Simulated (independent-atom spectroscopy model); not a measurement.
Electron backscattering and penetration of YFe₂SiC

Material: YFe₂SiC, density 6.062 g/cm³ (from a DFT-relaxed cell). Monte Carlo simulation with 6000 electron tracks, free-atom Dirac elastic cross sections and the Joy-Luo stopping power; no straggling, secondaries or channelling.

Input settings:

```yaml
task: "sem"
elements: ["Y", "Fe", "Si", "C"]
counts: [1, 2, 1, 1]
density: 6.062   # g/cm^3
beam_energy: [3, 7, 50]   # keV
tilt: 45   # deg
```

Beam tilt 45° from the normal.

| beam (keV) | backscatter coefficient | mean exit energy / beam energy | depth holding 99 % of tracks (nm) | median deposition depth (nm) | radius holding 90 % of exits (nm) |
| --- | --- | --- | --- | --- | --- |
| 3 | 0.39 | 0.71 | 66 | 18 | 39 |
| 7 | 0.38 | 0.72 | 250 | 70 | 150 |
| 50 | 0.40 | 0.74 | 6600 | 1900 | 4200 |

Run: 2.1 s of CPU time on 1 thread of Intel(R) Xeon(R) Processor @ 2.60GHz (shared host), peak memory 0.87 GiB.
